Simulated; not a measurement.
Input file for the unnamed code:

Unnamed-code input:
```yaml
crystal:
  lattice:
    - [4.41465119, 0.0, 0.0]
    - [-2.207325595, 3.8232000794, 0.0]
    - [0.0, 0.0, 5.2859795976]
  atoms:
    - { symbol: Cu, position: [0.3333333333, 0.6666666667, 0.25] }
    - { symbol: Cu, position: [0.6666666667, 0.3333333333, 0.75] }
    - { symbol: Cu, position: [0.0, 0.0, 0.0] }
    - { symbol: Cu, position: [0.0, 0.0, 0.5] }
    - { symbol: In, position: [0.3333333333, 0.6666666667, 0.75] }
    - { symbol: In, position: [0.6666666667, 0.3333333333, 0.25] }
kpoints:
  mp_grid: { grid: [11, 11, 8] }
  band_path:
    path:
      - [[0.0, 0.0, 0.0], [0.5, 0.0, 0.0], [0.3333333333, 0.3333333333, 0.0], [0.0, 0.0, 0.0], [0.0, 0.0, 0.5], [0.5, 0.0, 0.5], [0.3333333333, 0.3333333333, 0.5], [0.0, 0.0, 0.5]]  # Γ-M-K-Γ-A-L-H-A
      - [[0.5, 0.0, 0.5], [0.5, 0.0, 0.0]]  # L-M
      - [[0.3333333333, 0.3333333333, 0.5], [0.3333333333, 0.3333333333, 0.0]]  # H-K
    npoints: 12
hamiltonian:
  xc: r2scan
  pseudopotentials: { kind: paw }
scf:
  n_extra_bands: 12
  convergence: { dr2_threshold: 0.0000000001 }
  occupations: { method: gaussian, width: 0.1 }
checkpoint: { write: metal.run }
output:
  forces: true
  stress: true
  eigenvalues: true
  cutoff_correction: 700 eV
  dos:
    e_range: [-15.0, 12.0]
    de: 0.05
    nscf_kmesh: { grid: [16, 16, 12] }
    projected: { site_lists: { cell: [Cu, In] } }
```

Output (shortened):

```
Pseudopotentials: kind: paw
Pseudopotential: Cu, paw, valence charge 19
Pseudopotential: In, paw, valence charge 13
Functional definition: r2SCAN
Crystal: 6 atoms, lattice volume = 89.217 Å³
Basis set: ecut = 500 eV, 2239 PW (Γ), exchange–correlation on 144×144×160 points (64 copies of the dense FFT grid, shifted against one another)
Bands: 63, of which v1, the nominal top of the filled ones, is band 51 counted from 1 (50 counted from 0)
Symmetry: 24 space group operations
Space group: P63/mmc (ITA 194), of the structure as read, at distance tolerance 4.5e-5 Å
k-points: 80 of 968
PAW frozen core: Cu, regenerated for the run's functional
PAW frozen core: In, regenerated for the run's functional
Initial wavefunctions: pseudopotential atomic-orbital guess
Eigensolver: davidson
Functional: x = r2scan, c = r2scan; τ floored in thin density (d = 2e-4 eV/Å³)
SCF iter   1: F=—  HF=-37748.299659 eV  |F-HF|=—  |Δ(HF+E_count)|=         —  Δρ=3.29e-2  dr2=5.86e-1  dr2_τ=1.40e-2  ethr=1.77e-3  ⟨swp⟩=5.9  Hψ=18379  notcnv=0  defer=76
all-band conjugate gradients solve this SCF's bands
preconditioner: auto → Kerker (q_TF=auto, 2.790 Å⁻¹)
SCF iter   2: F=—  HF=-37748.264195 eV  |F-HF|=—  |Δ(HF+E_count)|=   3.55e-2  Δρ=1.46e-2  dr2=8.13e-2  dr2_τ=4.88e-3  ethr=5.75e-4  ⟨swp⟩=2.0  Hψ=8170  notcnv=0  defer=444
SCF iter   3: F=—  HF=-37748.216032 eV  |F-HF|=—  |Δ(HF+E_count)|=   4.82e-2  Δρ=7.26e-3  dr2=3.83e-2  dr2_τ=2.13e-4  ethr=7.97e-5  ⟨swp⟩=2.0  Hψ=9032  notcnv=0  defer=444
SCF iter   4: F=—  HF=-37748.207770 eV  |F-HF|=—  |Δ(HF+E_count)|=   8.26e-3  Δρ=3.00e-3  dr2=5.36e-3  dr2_τ=4.17e-5  ethr=3.75e-5  ⟨swp⟩=1.4  Hψ=6520  notcnv=0  defer=444
SCF iter   5: F=—  HF=-37748.206732 eV  |F-HF|=—  |Δ(HF+E_count)|=   1.04e-3  Δρ=1.10e-3  dr2=6.13e-4  dr2_τ=1.04e-5  ethr=5.26e-6  ⟨swp⟩=2.0  Hψ=6381  notcnv=0  defer=444
SCF iter   6: F=—  HF=-37748.207612 eV  |F-HF|=—  |Δ(HF+E_count)|=   8.79e-4  Δρ=5.03e-4  dr2=1.72e-4  dr2_τ=1.68e-6  ethr=6.01e-7  ⟨swp⟩=2.0  Hψ=8660  notcnv=0  defer=444
SCF iter   7: F=—  HF=-37748.207692 eV  |F-HF|=—  |Δ(HF+E_count)|=   8.05e-5  Δρ=1.62e-4  dr2=4.30e-5  dr2_τ=1.90e-7  ethr=1.69e-7  ⟨swp⟩=2.0  Hψ=6569  notcnv=0  defer=444
SCF iter   8: F=—  HF=-37748.207690 eV  |F-HF|=—  |Δ(HF+E_count)|=   1.65e-6  Δρ=4.09e-5  dr2=2.72e-6  dr2_τ=2.31e-8  ethr=4.22e-8  ⟨swp⟩=2.0  Hψ=6564  notcnv=0  defer=444
SCF iter  14: F=-37748.207690 eV  HF=-37748.207690 eV  |F-HF|=0.00e0  |Δ(HF+E_count)|=  3.06e-10  Δρ=3.35e-7  dr2=7.59e-11  dr2_τ=6.29e-13  ethr=1.00e-12  ⟨swp⟩=8.2  Hψ=24636  notcnv=0
SCF 1 converged in 14 iterations: F = -37748.207690 eV  dr2 = 7.59e-11
NSCF: frozen V_eff on 111 k-points
NSCF: frozen V_eff on 210 k-points
SCF converged after 14 iterations
Free energy (F): -37748.207690 eV
Harris-Foulkes:  -37748.207690 eV  (|F-HF|=0.00e0)
Internal energy: -37748.200363 eV  (E = F + TS)
E sigma→0 (E₀):  -37748.204026 eV
Entropy (-TS):   -0.007327 eV (-1.221 meV/atom)
Estimated correction to a cutoff of 700 eV: -0.005964 eV
Fermi energy:    15.472014 eV
--- Per-component energies (eV) ---
  E_band       = -1610.964826
  E_kinetic    = 1688.018267
  E_local      = -19782.377697  (includes V_loc(G=0)·N_el)
  E_nonlocal   = 2330.593025
  E_hartree    = 8714.926220
  E_xc         = -736.212928
  E_vxc        = -711.158358  (∫ρ·V_xc dr)
  E_paw        = -15095.429810  (= ΣΔE_a)
  E_vpaw       = -2616.589036  (= ΣTr[D̂ρ^β])
  E_aug_tail   = 0.000572  (compensation charges beyond the density's cutoff)
  E_vtau       = 50.696211  (kinetic-family band-sum trace: ∫τ·v_τ [+ j·A + Jᵃ·Aᵃ] dr)
  E_ewald      = -14868.444671
  E_core_change = 0.726660  (= ΣΔE_core)
  E_smearing   = -0.007327  (= −TS)
  E_closure    =  0.000000  (closes the sum)
  Σ components = -37748.207690   (vs F -37748.207690, Δ=0.00e0)
  [band-id]    e_kinetic+e_local+e_nonlocal+2·e_hartree+e_vxc+e_vpaw+e_augmentation_tail+e_vtau = -1610.964577   (vs E_band -1610.964826, Δ=2.49e-4)
--- Forces (eV/Å), atoms counted from 1 ---
  atom   1  Cu     0.00000000     0.00000000     0.00000000
  atom   2  Cu     0.00000000     0.00000000     0.00000000
  atom   3  Cu     0.00000000     0.00000000     0.00000000
  atom   4  Cu     0.00000000     0.00000000     0.00000000
  atom   5  In     0.00000000     0.00000000     0.00000000
  atom   6  In     0.00000000     0.00000000     0.00000000
  max |Σ_I F_I| component: 7.40e-17 eV/Å
--- Stress (GPa, compression-positive) ---
        0.005769       0.000000       0.000000
        0.000000       0.005769       0.000000
        0.000000       0.000000       0.010357
  P = ⅓ Tr σ = 0.0073 GPa (0.073 kbar)
  The stress holds the Pulay correction. Without it, at fixed plane waves, as pw.x and ABINIT print it: P = -0.0645 GPa
  The stress includes an estimate of the error left by incomplete SCF convergence (largest component -0.0001 GPa).
--- Band table (eV; the first three rows and the last of 80) ---
  k-point 0: bands = ["-101.7602", "-101.7602", "-101.4021", "-101.3993", "-57.6002", "-57.5996", "-57.5890", "-57.5890", "-57.5889", "-57.5889", "-57.2428", "-57.2353", "-57.2353", "-57.2322", "-57.2322", "-57.2041", "-0.1682", "-0.0537", "-0.0529", "-0.0529", "-0.0183", "-0.0183", "-0.0091", "-0.0091", "0.1304", "0.1304", "4.3678", "9.1564", "10.1193", "10.7413", "10.7413", "11.2070", "11.2626", "11.2626", "11.3189", "11.3189", "11.6048", "11.6048", "11.8766", "11.8766", "12.0736", "12.3922", "12.3922", "12.5459", "12.5459", "12.7803", "12.7803", "13.0640", "13.7261", "17.0196", "17.0196", "17.3096", "17.3096", "17.6092", "18.4711", "20.0640", "20.5866", "20.5866", "22.3017", "22.4600", "22.4600", "24.3550", "24.3550"]
  k-point 1: bands = ["-101.7602", "-101.7602", "-101.4020", "-101.3994", "-57.6002", "-57.5997", "-57.5890", "-57.5890", "-57.5889", "-57.5889", "-57.2413", "-57.2352", "-57.2352", "-57.2323", "-57.2323", "-57.2056", "-0.1595", "-0.0642", "-0.0642", "-0.0531", "-0.0158", "-0.0158", "0.0007", "0.0007", "0.1302", "0.1302", "4.4623", "8.5781", "10.4325", "10.7470", "10.7470", "11.1785", "11.1785", "11.2356", "11.3806", "11.3806", "11.5635", "11.5635", "11.9504", "11.9504", "12.0494", "12.3978", "12.3978", "12.5328", "12.5328", "12.7586", "12.7586", "12.8892", "14.3056", "17.1006", "17.1006", "17.4232", "17.4232", "17.6512", "18.5066", "19.8332", "20.3037", "20.3037", "21.6914", "21.8193", "21.8193", "25.1311", "25.1311"]
  k-point 2: bands = ["-101.7602", "-101.7602", "-101.4017", "-101.3997", "-57.6002", "-57.5998", "-57.5890", "-57.5890", "-57.5889", "-57.5889", "-57.2371", "-57.2349", "-57.2349", "-57.2326", "-57.2326", "-57.2098", "-0.1364", "-0.0754", "-0.0754", "-0.0539", "-0.0324", "-0.0324", "0.0337", "0.0337", "0.1270", "0.1270", "4.7462", "7.6231", "10.7636", "10.7659", "10.7659", "11.0634", "11.0634", "11.2929", "11.4346", "11.4346", "11.5078", "11.5078", "12.0085", "12.0953", "12.0953", "12.4161", "12.4161", "12.4963", "12.4963", "12.6646", "12.6980", "12.6980", "15.5724", "17.3421", "17.3421", "17.7535", "17.7535", "17.7853", "18.5948", "19.3632", "19.6673", "19.6673", "20.7809", "20.8028", "20.8028", "23.5779", "26.5543"]
  k-point 79: bands = ["-101.7602", "-101.7602", "-101.4007", "-101.4007", "-57.6001", "-57.6001", "-57.5891", "-57.5891", "-57.5889", "-57.5889", "-57.2338", "-57.2338", "-57.2337", "-57.2337", "-57.2234", "-57.2234", "-0.0672", "-0.0672", "-0.0195", "-0.0195", "-0.0057", "-0.0057", "0.0248", "0.0248", "0.0503", "0.0503", "8.4399", "8.4399", "9.4299", "9.4299", "10.3390", "10.3390", "11.2642", "11.2642", "11.5727", "11.5727", "11.6076", "11.6076", "11.7431", "11.7431", "12.0663", "12.0663", "12.2811", "12.2811", "12.4530", "12.4530", "12.5802", "12.5802", "12.8700", "12.8700", "13.3222", "13.3222", "21.0682", "21.0682", "22.1491", "22.1491", "22.5868", "22.5868", "23.3096", "23.3096", "23.5890", "23.5890", "23.9698"]
  band table: 63 of 63 bands, residual norms ≤ 1.0e-3 eV
```

Cost: around 6 core-minutes (rough) on shared cores.

Space group P6_3/mmc. The workflow started from an entry of the Crystallography Open Database (COD). Whether it is the stable phase at ambient conditions was not checked. Symmetry was held in the r²SCAN relaxation; whether a distortion lowers the energy is not shown. No spin polarisation was allowed. Axis ratios of metals converge slowly with the k-mesh, so a and c are less sure than the volume. Spin–orbit coupling is left out wherever it is not named.

Potentials: the later of the program's two PAW sets.

The unnamed code is a plane-wave DFT program.
